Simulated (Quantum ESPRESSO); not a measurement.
**Electric field gradients in NaLi3(CO3)2 (changed cell)**

```yaml
crystal:
  lattice:
    - [4.75471, 0.00000, 0.00000]
    - [-2.37735, 4.11770, 0.00000]
    - [0.00000, 0.00000, 5.58710]
  atoms:
    - { symbol: Na, position: [0.66667, 0.33333, 0.50000] }
    - { symbol: Li, position: [0.33333, 0.66667, 0.50000] }
    - { symbol: Li, position: [0.33333, 0.66667, 0.00000] }
    - { symbol: Li, position: [0.66667, 0.33333, 0.00000] }
    - { symbol: C, position: [0.00000, 0.00000, 0.75940] }
    - { symbol: C, position: [0.00000, 0.00000, 0.24060] }
    - { symbol: O, position: [0.01851, 0.28205, 0.24019] }
    - { symbol: O, position: [0.01851, 0.73647, 0.75981] }
    - { symbol: O, position: [0.71795, 0.98149, 0.75981] }
    - { symbol: O, position: [0.26353, 0.98149, 0.24019] }
    - { symbol: O, position: [0.71795, 0.73647, 0.24019] }
    - { symbol: O, position: [0.26353, 0.28205, 0.75981] }
```
The cell was made here from a computed Materials Project entry: one of 4 Li replaced by Na, cell and atoms relaxed (PBE without dispersion, pw.x of a modified build of Quantum ESPRESSO, symmetry kept). The parent is Li2CO3 in P6₃/mcm; whether this form has been observed was not checked. The swapped cell is a model, not a known phase. Stability against distortions was not tested.

Computed: field gradients by a PBE PAW density (pw.x of Quantum ESPRESSO, JTH datasets) with the all-electron reconstruction of Petrilli and co-workers, 30 Ha, k-mesh 6×6×4 through Γ.

```json
[
 {"site": "Na (atom 1)", "site symmetry": "32", "Vzz (10²¹ V/m²)": "-0.98", "η_Q": "0.00", "∣C_Q∣ (MHz)": "2.47 (²³Na)"},
 {"site": "Li1 (atom 2)", "site symmetry": "32", "Vzz (10²¹ V/m²)": "under 0.2", "η_Q": "–", "∣C_Q∣ (MHz)": "under 0.19 (⁷Li)"},
 {"site": "Li2 (atom 3)", "site symmetry": "32", "Vzz (10²¹ V/m²)": "under 0.2", "η_Q": "–", "∣C_Q∣ (MHz)": "under 0.19 (⁷Li)"},
 {"site": "Li3 (atom 4)", "site symmetry": "32", "Vzz (10²¹ V/m²)": "under 0.2", "η_Q": "–", "∣C_Q∣ (MHz)": "under 0.19 (⁷Li)"},
 {"site": "C (atoms 5, 6)", "site symmetry": "3", "Vzz (10²¹ V/m²)": "3.74", "η_Q": "0.00", "∣C_Q∣ (MHz)": "–"},
 {"site": "O (atoms 7, 8, 9, 10, 11, 12)", "site symmetry": "1", "Vzz (10²¹ V/m²)": "-12.40", "η_Q": "0.99", "∣C_Q∣ (MHz)": "7.68 (¹⁷O)"}
]
```

Quadrupole moments taken as inputs (sizes, barn, from the tables of PySCF and pymatgen): ²³Na 0.104, ⁷Li 0.0401, ¹⁷O 0.0256.

Principal values are ordered |Vxx| ≤ |Vyy| ≤ |Vzz|, η = (Vxx − Vyy)/Vzz, and C_Q = eQVzz/h is given by its size. Cores are frozen. Against all-electron runs on small test molecules, this scheme's |Vzz| missed by +9 % on C, −2 to +6 % on O. Na had no test against all-electron runs. Where η passes 0.9 the sign of Vzz means little.
